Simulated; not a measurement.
Ti3AlC (anti-perovskite)

```yaml
crystal:
  lattice:
    - [4.10574, 0.00000, 0.00000]
    - [0.00000, 4.10574, 0.00000]
    - [0.00000, 0.00000, 4.10574]
  atoms:
    - { symbol: Ti, position: [0.50000, 0.50000, 0.00000] }
    - { symbol: Ti, position: [0.00000, 0.50000, 0.50000] }
    - { symbol: Ti, position: [0.50000, 0.00000, 0.50000] }
    - { symbol: Al, position: [0.00000, 0.00000, 0.00000] }
    - { symbol: C, position: [0.50000, 0.50000, 0.50000] }
```

The slice is a {100} plane (indices of the conventional cell) through the point (0.000, 0.000, 0.000) (fractional), spanned by u = [100] and v = [010] in vectors of this cell: u (4.11 Å) and v (4.11 Å, at 90° to u). It covers one period; positions are fractions (u, v).

Calculation: LDA (plane waves to 420 eV, PAW, scalar-relativistic). k mesh 11×11×11. Near the nuclei the fields are pseudised (PAW); where an atom keeps semicore shells as valence, they peak there. This structure of Ti3AlC comes from the Materials Project and wasn't matched to a measured cell, so whether it has been observed is unchecked. Ti3AlC is run without spin polarisation. Ti3AlC was relaxed with its symmetry unable to fall.

Predict the map of the electron localisation function (ELF) on the slice.


```
|xxx01589999988888999998510xx|
|xx0026899998877788999986200x|
|0001479998876666678899974100|
|1124689987655444556789986421|
|5567899876432222234678998765|
|8889998754211111112457899988|
|9999987532111111111235789999|
|9999875321112333211123578999|
|9998764211246777642112467899|
|9998642112578999875211246899|
|9987531114789888987411135789|
|8886521126897xxx798621125688|
|887642113798xxxxx89731124678|
|887642113798xxxxx89731124678|
|887642113798xxxxx89731124678|
|8886521126897xxx798621125688|
|9987531114789888987411135789|
|9998642112578999875211246899|
|9998764211246777642112467899|
|9999875321112333211123578999|
|9999987532111111111235789999|
|8889998754211111112457899988|
|5567899876432222234678998765|
|1124689987655444556789986421|
|0001479998876666678899974100|
|xx0026899998877788999986200x|
|xxx01589999988888999998510xx|
|xxx01589999988888999998510xx|
```
Scale: ten equal steps from 0.02 (start of '0') to 0.71 (end of '9'), in the order '0123456789'. Values: electron localisation function (ELF). The map has 28 points along u (one character each, u = 0 at the left) and 28 along v (v = 0 in the bottom row). Points within 0.4 Å of a nucleus are blanked (x), as the pseudised field means little there.
